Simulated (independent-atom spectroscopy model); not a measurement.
**X-ray reflectivity of Cu / Al₂O₃**

Calculated: specular X-ray reflectivity by Parratt recursion with Névot-Croce roughness and Henke factors; no beam divergence or background; θ is the grazing angle of incidence, not 2θ. Photon energy 8047.8 eV; layers from the top.

| layer | density (g/cm³) | thickness (nm) | roughness of its top (nm) |
| --- | --- | --- | --- |
| Cu | 8.62 | 6.85 | 0.68 |
| Al₂O₃ | 3.95 | substrate | 0.34 |

(θ (°), log₁₀ R): (0.100, -0.01), (0.150, -0.01), (0.200, -0.01), (0.250, -0.02), (0.300, -0.11), (0.350, -0.28), (0.400, -0.46), (0.450, -0.68), (0.500, -0.94), (0.550, -1.24), (0.600, -1.60), (0.650, -2.04), (0.700, -2.60), (0.750, -3.15), (0.800, -3.06), (0.850, -2.82), (0.900, -2.70), (0.950, -2.67), (1.000, -2.71), (1.050, -2.81), (1.100, -2.96), (1.150, -3.18), (1.200, -3.47), (1.250, -3.88), (1.300, -4.54), (1.350, -5.80), (1.400, -4.74), (1.450, -4.29), (1.500, -4.09), (1.550, -4.01), (1.600, -4.01), (1.650, -4.07), (1.700, -4.18), (1.750, -4.34), (1.800, -4.57), (1.850, -4.87), (1.900, -5.27), (1.950, -5.68), (2.000, -5.67), (2.050, -5.42), (2.100, -5.23), (2.150, -5.14), (2.200, -5.11), (2.250, -5.13), (2.300, -5.20), (2.350, -5.30), (2.400, -5.44), (2.450, -5.60), (2.500, -5.78), (2.550, -5.93), (2.600, -6.01), (2.650, -6.04), (2.700, -6.02), (2.750, -6.01), (2.800, -6.01), (2.850, -6.04), (2.900, -6.08), (2.950, -6.15), (3.000, -6.23), (3.050, -6.33)

The reflectivity stays below one half from 0.4° on. Away from its ends the grid shows 4 minima deeper than 0.02 in log₁₀ R, and log₁₀ R is -6.3 at 3.05°.
